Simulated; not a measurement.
CuF$_{2}$:
```xyz
6
Lattice="0.0000 -4.5242 0.0000 3.3463 0.0000 0.0000 -0.6288 0.0000 4.5543" Properties=species:S:1:pos:R:3 pbc="T T T"
Cu    -0.3144    -2.2621     2.2771
Cu     1.6732     0.0000     0.0000
F     -0.3515    -0.9009     3.6012
F      3.0691    -3.6233     0.9531
F      1.0815    -3.1630     3.2302
F      1.6360    -1.3612     1.3240
```
The run started spin-polarised and ended antiferromagnetic, with opposite moments on the two Cu atoms.

Relaxed with r²SCAN. Special points in fractions of this cell's reciprocal vectors: Γ (0.000, 0.000, 0.000); X (0.500, 0.000, 0.000); Y (0.000, 0.500, 0.000); Z (0.000, 0.000, 0.500); R2 (-0.500, -0.500, 0.500); T2 (0.000, -0.500, 0.500); U2 (-0.500, 0.000, 0.500); V2 (0.500, -0.500, 0.000).

Question: List the band energies nearest the valence-band maximum at these points for the unnamed program at the r²SCAN level (PAW).

Answer: In eV from the valence-band maximum; about four levels below and three above (degenerate sets whole), none deeper than 8.9 eV; points with the same levels are listed once.

```json
[
 {"k": "Γ ↑", "below": "-1.13 -1.10 -0.54 0.00", "above": "1.79 4.01 9.38"},
 {"k": "X ↑", "below": "-1.14 -1.08 -0.82 -0.18", "above": "1.61 6.60 6.72"},
 {"k": "Y ↑", "below": "-1.30 -1.20 -1.09 -0.41", "above": "1.29 8.34 8.47"},
 {"k": "Z ↑", "below": "-1.15 -1.10 -0.84 -0.16", "above": "1.57 6.57 6.68"},
 {"k": "R2 ↑", "below": "-1.30 -1.19 -1.04 -0.42", "above": "1.52 9.06 9.20"},
 {"k": "T2 ↑", "below": "-1.40 -1.19 -0.98 -0.15", "above": "1.82 8.77 9.58"},
 {"k": "U2 ↑", "below": "-1.19 -1.01 -0.55 -0.18", "above": "1.30 7.99 8.10"},
 {"k": "V2 ↑", "below": "-1.42 -1.18 -0.97 -0.06", "above": "1.66 9.47 9.64"}
]
```

Space group P2_1/c. The workflow started from a Materials Project entry (that database holds measured and hypothetical structures alike); the Crystallography Open Database files this formula in space group No. 14, but the cells were not matched. Whether it is the stable phase at ambient conditions was not checked. The cell was relaxed with r²SCAN under the symmetry of its start, as lowered by the spin order; whether a distortion lowers the energy is not shown. Magnetic state: antiferromagnetic, chosen from 2 collinear starts compared on coarse meshes (ties went to the first, and starts can fall back to one state), not a proven ground state. Other orbital occupations within this spin state were not tried. No Hubbard U is applied. Point labels and valley counts follow the cell and symmetry of the run, lower than the named group.

Potentials: the later of the program's two PAW sets.
